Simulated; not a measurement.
Cu$_{2}$P$_{2}$O$_{7}$, first-principles data

Cu₂P₂O₇:
```
Cu2P2O7
1.0
    3.51772     4.05544     0.00000
   -3.51772     4.05544     0.00000
   -3.26782     0.00000     8.62787
Cu P O
4 4 14
Direct
  0.28892   0.33762   0.50855
  0.71108   0.66238   0.49145
  0.33762   0.28892   0.99145
  0.66238   0.71108   0.00855
  0.20390   0.81887   0.20669
  0.79610   0.18113   0.79331
  0.81887   0.20390   0.29331
  0.18113   0.79610   0.70669
  0.01508   0.68686   0.12095
  0.98492   0.31314   0.87905
  0.68686   0.01508   0.37905
  0.31314   0.98492   0.62095
  0.37982   0.93414   0.11355
  0.62018   0.06586   0.88645
  0.93414   0.37982   0.38645
  0.06586   0.62018   0.61355
  0.94035   0.94035   0.75000
  0.05965   0.05965   0.25000
  0.37139   0.62672   0.86302
  0.62861   0.37328   0.13698
  0.62672   0.37139   0.63698
  0.37328   0.62861   0.36302
```
The run is spin-polarised; directions of the spins, atom by atom: ↓ ↑ ↑ ↓ 0 0 0 0 0 0 0 0 0 0 0 0 0 0 0 0 0 0.

Space group C2/c (No. 15); conventional cell a = 7.0354 Å, b = 8.1109 Å, c = 9.2260 Å, α = 90.00°, β = 110.74°, γ = 90.00°.

Method: r²SCAN in a plane-wave PAW code. Structure relaxed to zero pressure with the same functional. Other levels are named where they apply.

### Cell and energy

- Volume per atom = 11.19 Å³
- Density = 4.06 g/cm³
- Formation energy from the elements (no fitted shifts) = -1.79 eV/atom

### Electronic structure

- Band gap = 1.63 eV (indirect)
- Valence-band maximum = off the standard path, at k = (0.396, -0.396, -0.490) in fractions of the reciprocal vectors
- Conduction-band minimum = at V2 (k = 0.000, 0.500, 0.000 in fractions of the reciprocal vectors) (2 equivalent valleys)
- Direct gap at the valence-band maximum = 1.70 eV

### Magnetism

- Magnetic order: antiferromagnetic
- Net moment: 0.00 μB per atom

The first step of the workflow began from a Materials Project structure, measured or hypothetical; the Crystallography Open Database files this formula in space group No. 15, but the cells were not matched. Its standing as an ambient phase is unchecked. Symmetry was held in the r²SCAN relaxation, as lowered by the spin order; its stability against distortions is not shown here. Spin order of the final state: antiferromagnetic, chosen from 2 collinear starts compared on coarse meshes (ties went to the first, and starts can fall back to one state), not a proven ground state. Other orbital occupations within this spin state were not tried. No Hubbard U is applied. Point labels and valley counts follow the cell and symmetry of the run, lower than the named group. The references are the lowest solids computed at this level, not always the standard phases (solids in place of the gases).

Potentials: the later of the program's two PAW sets.
